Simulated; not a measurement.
B$_{2}$O$_{3}$:
```
CELL_PARAMETERS angstrom
      4.38633     0.00000     0.00000
     -2.19317     3.79868     0.00000
      0.00000     0.00000     6.66876
ATOMIC_POSITIONS crystal
  O  0.95441 0.28761 0.25000
  B  0.66667 0.33333 0.25000
  B  0.00000 0.00000 0.25000
  O  0.71239 0.66680 0.25000
  O  0.33320 0.04559 0.25000
  O  0.28761 0.95441 0.75000
  B  0.00000 0.00000 0.75000
  B  0.33333 0.66667 0.75000
  O  0.04559 0.33320 0.75000
  O  0.66680 0.71239 0.75000
```

This is the PBE+D3(BJ)-relaxed structure. Tensor components refer to the Cartesian frame of this cell.

Task: All from plane-wave PAW PBE+D3(BJ), unless another level is named. Estimate the band gap.

Result: 4.84 eV (indirect).

Task: Next, the smallest direct gap on the standard path?

Result: 5.14 eV.

Task: What about the electron effective mass?

Result: 0.62 along x (mₑ).

Task: Give the formation energy from the elements (no fitted shifts).

Result: -2.31 eV/atom.

Task: Give the conduction-band minimum.

Result: at Γ.

Task: Predict the valence-band maximum.

Result: at M.

Space group P-62c. The start of the workflow was typed in or built on a structure type; neither database checked (COD, Materials Project) lists it. COD files the formula under space group No. 144, 152. Whether it is the stable phase at ambient conditions was not checked. The cell was relaxed with PBE+D3(BJ) under the symmetry of its start; its stability against distortions is not shown here. The references are the lowest solids computed at this level, not always the standard phases (solids in place of the gases).

Potentials: the earlier of the program's two PAW sets.
